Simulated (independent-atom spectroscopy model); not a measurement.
CaMn₂As₂: photoelectron survey

Material: CaMn₂As₂, density 5.135 g/cm³ (from a DFT-relaxed cell). Simulated survey. Each area is atoms × Dirac-Hartree-Slater cross section × dipole angular factor (unpolarised light) × TPP-2M mean free path, with flat transmission and tabulated elemental binding energies, so there are no chemical shifts. The TPP-2M gap parameter is set to 0, which shortens the paths if the solid is an insulator. At this photon energy non-dipole terms are ignored and TPP-2M is extrapolated. Listed are full shells bound by more than 14 eV, with kinetic energy above 150 eV and area above 1 % of the strongest (a doublet is listed only if both partners pass the cuts on binding and kinetic energy, and then whole if its stronger partner passes 1 %); Auger lines and the 2s levels of N, O and F are left out, and shallow levels are bands in real solids.

Conditions: photon energy 9251.7 eV, 60° between source and analyser.

```
binding energy (eV)  assignment  relative intensity
               47.2       Mn 3p                 1.3
               82.3       Mn 3s                 2.8
              141.2    As 3p3/2                 4.0
              146.2    As 3p1/2                 2.2
              204.7       As 3s                 7.3
              438.4       Ca 2s                 4.3
              638.7    Mn 2p3/2                 6.2
              649.9    Mn 2p1/2                 3.4
              769.1       Mn 2s                18.5
             1323.6    As 2p3/2                25.8
             1359.1    As 2p1/2                14.3
             1527.0       As 2s                41.4
             4038.5       Ca 1s                39.5
             6539.0       Mn 1s               100.0
```

Question: How do the shares of the listed intensity compare with the atomic fractions?

Answer: Mn: 48.8 % of the intensity, 40.0 % of the atoms; As: 35.0 % of the intensity, 40.0 % of the atoms; Ca: 16.2 % of the intensity, 20.0 % of the atoms. Subshell cross sections and mean free paths differ from peak to peak.
